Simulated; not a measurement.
A starting guess for BaTi2Te2O:

```yaml
crystal:
  lattice:
    - [3.95100, 0.00000, 0.00000]
    - [0.00000, 3.95100, 0.00000]
    - [0.00000, 0.00000, 7.98400]
  atoms:
    - { symbol: Ba, position: [0.00000, 0.00000, 0.00000] }
    - { symbol: Ti, position: [0.50000, 0.00000, 0.50000] }
    - { symbol: Ti, position: [0.00000, 0.50000, 0.50000] }
    - { symbol: Te, position: [0.50000, 0.50000, 0.74523] }
    - { symbol: Te, position: [0.50000, 0.50000, 0.25477] }
    - { symbol: O, position: [0.00000, 0.00000, 0.50000] }
```

Spin-polarised; directions of the starting spins, atom by atom: 0 ↑ ↑ 0 0 0.

Problem. What pressure and largest force component does plane-wave PAW r²SCAN find here?

Solution. 11.4 GPa and 0.81 eV/Å.

Problem. Cell and atoms are relaxed under the start's symmetry. What changes?

Solution. The volume grows by 10.5 % and the energy changes by -81 meV/atom; space group P4/mmm. Structure at the end of this first relaxation, on a coarse k-mesh:
```yaml
crystal:
  lattice:
    - [4.12729, 0.00000, 0.00000]
    - [0.00000, 4.12729, 0.00000]
    - [0.00000, 0.00000, 8.08774]
  atoms:
    - { symbol: Ba, position: [0.00000, 0.00000, 0.00000] }
    - { symbol: Ti, position: [0.50000, 0.00000, 0.50000] }
    - { symbol: Ti, position: [0.00000, 0.50000, 0.50000] }
    - { symbol: Te, position: [0.50000, 0.50000, 0.74842] }
    - { symbol: Te, position: [0.50000, 0.50000, 0.25158] }
    - { symbol: O, position: [0.00000, 0.00000, 0.50000] }
```

The start of the workflow was typed in or built on a structure type; neither database checked (COD, Materials Project) lists it. Its standing as an ambient phase is unchecked. The cell was relaxed with r²SCAN under the symmetry of its start; its stability against distortions is not shown here. The workflow began spin-polarised and lost its moments. Scalar-relativistic: spin–orbit coupling is off unless named, which matters more the heavier the elements.

Potentials: the earlier of the program's two PAW sets. The files were generated under PBE; for other functionals the program regenerates the frozen cores, and for LDA and PBEsol the local potential too.
